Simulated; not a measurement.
With the unnamed program at the LDA level (PAW), Si in the β-Sn type structure (I4_1/amd) relaxes to a = 4.765 Å, c = 2.610 Å.

Electronic character: metallic (no gap).

An equation-of-state fit gives a bulk modulus of 116 GPa. The relaxed-ion elastic constants in GPa are C11 = 181, C12 = 111, C13 = 71.9, C33 = 184, C44 = 63.8, C66 = 83.5. The elastic constants imply a Debye temperature near 586 K. The highest mode at Γ lies at 330 cm⁻¹.

This is a known high-pressure phase of the composition, computed here at zero pressure and temperature. The LDA relaxation kept the symmetry of its start; of distortions, only those at the zone centre were tested. As this level gives no gap, shear constants depend on the k-mesh and smearing (Fermi–Dirac, 0.1 eV here). As this level gives no gap, phonon frequencies hold no LO–TO term and depend on the k-mesh and smearing (Fermi–Dirac, 0.1 eV here).

Potentials: the later of the program's two PAW sets.
